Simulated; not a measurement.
HfSi₂:
```
HfSi2
1.0
    1.82900    -7.28847     0.00000
    1.82900     7.28847     0.00000
    0.00000     0.00000     3.64219
Si Hf
4 2
Direct
  0.94675   0.05325   0.75000
  0.05325   0.94675   0.25000
  0.24981   0.75019   0.75000
  0.75019   0.24981   0.25000
  0.60567   0.39433   0.75000
  0.39433   0.60567   0.25000
```

Relaxed with r²SCAN.

**Question.** Map the electron localisation function on the plane through (0.947, 0.053, 0.750) spanned by u = [0, 0, 1] and v = [1, -1, 0] in lattice vectors, from plane-wave PAW r²SCAN.

**Answer.** x is the fraction of u, y of v (the angle between them is 90°; rows are the nearest grid lines); atoms in the plane: Si at (0.00, 0.00), Si at (0.50, 0.11), Si at (0.00, 0.30), Si at (0.50, 0.80), Hf at (0.00, 0.66), Hf at (0.50, 0.45).
```
|0026898765678986200|
|4225898644468985224|
|3237997532357997323|
|6789986310136899876|
|9998752100012578999|
|4433221111111223344|
|1111122233322211111|
|0011346778776431100|
|2335678999998765332|
|5567899999999987655|
|6678999988899998766|
|8899998765678999988|
|9999876543456789999|
|9987542111112457899|
|7765421000001245677|
|2222211222221122222|
|0002356778776532000|
|0024799988899974200|
|1136899865689986311|
|3357996323236997533|
|5568985100015898655|
|5678998521258998765|
|3478998754578998743|
|0026898765678986200|
```
Scale: ten equal steps from 0.128 (start of '0') to 0.775 (end of '9'), in the order '0123456789'; x runs from 0.000 to 1.00, y from 0.000 (bottom) to 1.00 (top).

The density is the valence pseudo-density with augmentation charge, so density and ELF within about 1 Å of a nucleus are not all-electron values.

Space group Cmcm. The cell was relaxed with r²SCAN under the symmetry of its start. No spin polarisation was allowed. Scalar-relativistic: spin–orbit coupling is off unless named, which matters more the heavier the elements.

Potentials: the later of the program's two PAW sets.
